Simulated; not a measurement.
A starting guess for P:

```
CELL_PARAMETERS angstrom
      1.65680    -5.23900     0.00000
      1.65680     5.23900     0.00000
      0.00000     0.00000     4.37630
ATOMIC_POSITIONS crystal
  P  0.39832 0.60168 0.58056
  P  0.60168 0.39832 0.41944
  P  0.89832 0.10168 0.91944
  P  0.10168 0.89832 0.08056
```

### Question
What pressure and largest force component does PBE in a plane-wave PAW code find here?

### Answer
2.3 GPa and 0.10 eV/Å.

### Question
Cell and atoms are relaxed under the start's symmetry. What changes?

### Answer
The volume grows by 12.3 % and the energy changes by -11 meV/atom; space group Cmce. Structure at the end of this first relaxation, on a coarse k-mesh:
```
CELL_PARAMETERS angstrom
      1.65564    -5.64652     0.00000
      1.65564     5.64652     0.00000
      0.00000     0.00000     4.56427
ATOMIC_POSITIONS crystal
  P  0.40607 0.59393 0.58651
  P  0.59393 0.40607 0.41349
  P  0.90607 0.09393 0.91349
  P  0.09393 0.90607 0.08651
```

The cell was relaxed with PBE under the symmetry of its start. A crystal of weakly bound layers computed without a dispersion correction: the cell and the soft elastic constants depend strongly on that.

Potentials: the earlier of the program's two PAW sets.
